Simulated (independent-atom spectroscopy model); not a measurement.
# X-ray reflectivity of Al₂O₃ / Si

Calculated: specular X-ray reflectivity by Parratt recursion with Névot-Croce roughness and Henke factors; no beam divergence or background; θ is the grazing angle of incidence, not 2θ. Photon energy 10000 eV; layers from the top.

```
layer  density (g/cm³)  thickness (nm)  roughness of its top (nm)
Al₂O₃             3.58            4.26                          1
   Si             2.33       substrate                       0.16
```

(θ (°), log₁₀ R): (0.100, 0.00), (0.150, -0.01), (0.200, -0.61), (0.250, -1.11), (0.300, -1.45), (0.350, -1.73), (0.400, -1.99), (0.450, -2.24), (0.500, -2.50), (0.550, -2.77), (0.600, -3.07), (0.650, -3.39), (0.700, -3.78), (0.750, -4.25), (0.800, -4.94), (0.850, -6.66), (0.900, -5.60), (0.950, -5.07), (1.000, -4.87), (1.050, -4.79), (1.100, -4.79), (1.150, -4.83), (1.200, -4.90), (1.250, -4.99), (1.300, -5.10), (1.350, -5.22), (1.400, -5.35), (1.450, -5.46), (1.500, -5.57), (1.550, -5.65), (1.600, -5.72), (1.650, -5.78), (1.700, -5.83), (1.750, -5.87), (1.800, -5.92), (1.850, -5.97), (1.900, -6.01), (1.950, -6.06), (2.000, -6.12), (2.050, -6.17), (2.100, -6.22), (2.150, -6.27), (2.200, -6.31), (2.250, -6.36), (2.300, -6.41), (2.350, -6.46), (2.400, -6.50), (2.450, -6.54), (2.500, -6.59), (2.550, -6.63), (2.600, -6.67), (2.650, -6.72), (2.700, -6.76), (2.750, -6.80), (2.800, -6.84), (2.850, -6.88), (2.900, -6.92), (2.950, -6.96), (3.000, -7.00), (3.050, -7.04)

The reflectivity stays below one half from 0.2° on. Away from its ends the grid shows 1 minimum deeper than 0.02 in log₁₀ R, and log₁₀ R is -7.0 at 3.05°.
